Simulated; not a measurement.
According to plane-wave PAW r²SCAN, BaSrTi₂O₆ in the tetragonal phase (P4mm; Pearson symbol tP10) relaxes to a = 3.941 Å, c = 8.016 Å. Ba has 12 nearest neighbours from 2.79 Å (cuboctahedral). Its formation energy from the elements is -3.40 eV/atom, with no fitted shifts.

The Kohn–Sham gap is 2.26 eV (indirect). The valence maximum lies at M and the conduction minimum at Γ. The screened hybrid HSE06 puts the gap at 3.33 eV. Gap from r²SCAN with spin–orbit coupling: 2.25 eV. The electron mass is 0.44, 0.44, 8.0 mₑ (principal values). The hole mass is 0.84, 0.84, 20 mₑ (principal values). The magnetic state found is non-magnetic (starting moments vanished).

An equation-of-state fit gives a bulk modulus of 125 GPa. Bader charges are Ba +1.57, O -1.31 to -1.28, Ti +2.31 to +2.32, Sr +1.64 e.

The start of the workflow was typed in or built on a structure type; neither database checked (COD, Materials Project) lists it. Its standing as an ambient phase is unchecked. Symmetry was held in the r²SCAN relaxation; whether a distortion lowers the energy is not shown. The workflow began spin-polarised and lost its moments. The references are the lowest solids computed at this level, not always the standard phases (solids in place of the gases). Spin–orbit coupling is left out wherever it is not named.

Potentials: the earlier of the program's two PAW sets. The files were generated under PBE; for other functionals the program regenerates the frozen cores, and for LDA and PBEsol the local potential too.
